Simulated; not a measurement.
hypothetical Ir (simple cubic)

```
CELL_PARAMETERS angstrom
      2.54053     0.00000     0.00000
      0.00000     2.54053     0.00000
      0.00000     0.00000     2.54053
ATOMIC_POSITIONS crystal
  Ir 0.00000 0.00000 0.00000
```

The slice is a {100} plane (indices of the conventional cell) through the point (0.000, 0.000, 0.000) (fractional), spanned by u = [100] and v = [010] in vectors of this cell: u (2.54 Å) and v (2.54 Å, at 90° to u). It covers one period; positions are fractions (u, v).

Calculation: PBEsol (plane waves to 420 eV, PAW, scalar-relativistic). k mesh 18×18×18. Near the nuclei the fields are pseudised (PAW); where an atom keeps semicore shells as valence, they peak there. Ir is run without spin polarisation. Ir was placed on the given prototype; in this space group it isn't among the measured cells at hand, so it is a hypothetical phase, unless it forms under other conditions; the measured ambient cells at hand have space group No. 225. Ir was relaxed with its symmetry unable to fall. Spin-orbit coupling is left out, though Ir is heavy.

Problem. What is the valence density on the shortest Ir–Ir line in this plane (2.54 Å), at its midpoint?

Solution. 0.58 e/Å³.

Problem. What is the ELF at the midpoint of the shortest Ir–Ir line in this plane (2.54 Å)?

Solution. 0.34.

Problem. Sketch the electron localisation function (ELF) on this plane as a map.

Solution. 
```
|xxxxxx98753222322235789xxxxx|
|xxxxxx98643222322234689xxxxx|
|xxxxx9986422223222246899xxxx|
|xxxx998753222222222357899xxx|
|xxx99986432122222123468999xx|
|9999887532212222212235788999|
|8888765432112222211234567888|
|7766543321111121111123345667|
|5544332211111111111112233445|
|3332222111111111111111222233|
|2222211111110000011111112222|
|2222222211100000001112222222|
|2222222211100000001112222222|
|3333222221100000001122222333|
|2222222211100000001112222222|
|2222222211100000001112222222|
|2222211111110000011111112222|
|3332222111111111111111222233|
|5544332211111111111112233445|
|7766543321111121111123345667|
|8888765432112222211234567888|
|9999887532212222212235788999|
|xxx99986432122222123468999xx|
|xxxx998753222222222357899xxx|
|xxxxx9986422223222246899xxxx|
|xxxxxx98643222322234689xxxxx|
|xxxxxx98753222322235789xxxxx|
|xxxxxx98753222322235789xxxxx|
```
Scale: ten equal steps from 0.20 (start of '0') to 0.68 (end of '9'), in the order '0123456789'. Values: electron localisation function (ELF). The map has 28 points along u (one character each, u = 0 at the left) and 28 along v (v = 0 in the bottom row). Points within 0.5 Å of a nucleus are blanked (x), as the pseudised field means little there.
